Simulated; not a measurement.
Ge₃N₄ in space group P6_3/m (No. 176; Ge on 6h, N on 2c, N on 6h), plane-wave PAW r²SCAN. The conduction-band minimum lies at Γ, with 1 equivalent valley. Second derivatives d²E/dk² of the lowest band at one valley (eV·Å²), along Cartesian directions:

```
direction  d²E/dk²
---------  -------
[100]        28.45
[010]        28.45
[001]        33.44
[110]        28.45
[101]        30.95
[011]        30.95
```

Problem. Find the principal effective masses, the density-of-states mass and the conductivity mass.

Solution. Off-diagonal terms follow from H_xy = H[110] − (H_xx + H_yy)/2, and m*/mₑ = 7.620 eV·Å² over each eigenvalue: 0.23, 0.27, 0.27. One valley's DOS mass (m₁m₂m₃)^(1/3) = 0.25, conductivity mass 3/(Σ 1/mᵢ) = 0.25 mₑ.

Problem. What effective density of states Nc follows at 300 K for parabolic valleys?

Solution. Nc = 2.509e19 × 1 × (0.25)^(3/2) ≈ 3.1e18 cm⁻³.

The cell was relaxed with r²SCAN under the symmetry of its start; phonons on a q-mesh show no instability. Scalar-relativistic: spin–orbit coupling is off unless named, which matters more the heavier the elements.

Potentials: the later of the program's two PAW sets.

Edges and masses are those of Kohn–Sham bands, whose gap is no quasiparticle gap.
